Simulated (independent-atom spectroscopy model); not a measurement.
**X-ray fluorescence of YbAlCu**

Material: YbAlCu, density 7.572 g/cm³ (from a DFT-relaxed cell). Calculated with the Sherman equation for a thick sample under monochromatic light: primary fluorescence only, ideal detector. Only a fixed set of main lines is modelled (Kα, Kβ; from Sc Lℓ, Lη, Lα, Lβ1-4,6,15, Lγ1-3; from Gd Mα and Mβ, which are rough), and Siegbahn partners within 80 eV are merged at their weighted mean. Lines under 1 keV or 0.3 % are left out.

Conditions: 17.479 keV photons, incidence 45°, take-off 45° from the surface.

```
energy (keV)  assignment  relative intensity  depth (μm)
       1.522    Yb Mα1,2                 1.4        0.47
       6.545       Yb Lℓ                 3.0         3.7
       7.411    Yb Lα1,2                84.7         4.6
       7.580       Yb Lη                 1.4         4.8
       8.041    Cu Kα1,2               100.0         5.3
       8.313      Yb Lβ4                11.5         5.6
       8.402      Yb Lβ1                63.1         5.7
       8.456      Yb Lβ6                 1.1         5.8
       8.537      Yb Lβ3                15.8         5.8
       8.757   Yb Lβ2,15                18.9         6.1
       8.905    Cu Kβ1,3                15.7         6.2
       9.780      Yb Lγ1                 6.8         3.5
      10.121    Yb Lγ2,3                 3.6         3.1
```

The depth is the 1/e sampling depth of each line in this geometry.

No peak is listed for Al: its lines are not excited, lie outside the range or fall under the cut.
